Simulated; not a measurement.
C2Si:
```
C2Si
1.0
    4.40911     0.00000     0.00000
    0.00000     4.40911     0.00000
    0.00000     0.00000    29.00000
Si C
2 4
Direct
  0.00000   0.00000   0.50000
  0.50000   0.50000   0.50000
  0.10907   0.60907   0.52283
  0.89093   0.39093   0.52283
  0.60907   0.89093   0.47717
  0.39093   0.10907   0.47717
```
The layer is periodic in x and y and isolated along z.

Relaxed with PBE.

**Question.** All from plane-wave PAW PBE, unless another level is named. Give the electron affinity (Kohn–Sham).

**Answer.** 3.90 eV.

**Question.** What about the hole effective mass, in the valley at M, along x?

**Answer.** band 1: 0.29 mₑ; band 2: 0.29 mₑ. The same holds along y. The two bands are degenerate at M and warped: along the cell's diagonals one is heavier and the other lighter.

**Question.** What about the ionisation potential (Kohn–Sham)?

**Answer.** 5.28 eV.

Space group P-42_1m (buckled pentagonal (penta-graphene)-type). The layer was typed in or built on a layer type; whether it exists free-standing was not checked. The PBE relaxation kept the symmetry of its start; its stability against distortions is not shown here.

Potentials: the later of the program's two PAW sets.

Edges and masses are those of Kohn–Sham bands, whose gap is no quasiparticle gap.
